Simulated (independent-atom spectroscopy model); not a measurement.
**La₁₆Al₁₃: microprobe k-ratios**

Material: La₁₆Al₁₃, density 5.228 g/cm³ (from a DFT-relaxed cell). Simulated microprobe data: single-scattering Monte Carlo (8000 tracks, Dirac elastic cross sections, Joy-Luo stopping), k-ratios against notional pure-element standards, absorption on the way out, no fluorescence or Coster-Kronig feeding. H to Be give no line.

Beam 10 keV at normal incidence, take-off angle 40°.

```
 line  mass share (%)  k-ratio  k / mass fraction  escaping fraction  mean depth (nm)
La Lα            86.4    0.806               0.93               0.97              120
Al Kα            13.6    0.109               0.80               0.59              170
```

Run: 0.48 s of CPU time on 1 thread of Intel(R) Xeon(R) Processor @ 2.60GHz (shared host), peak memory 0.87 GiB. The time includes the standards where they had not yet been cached.
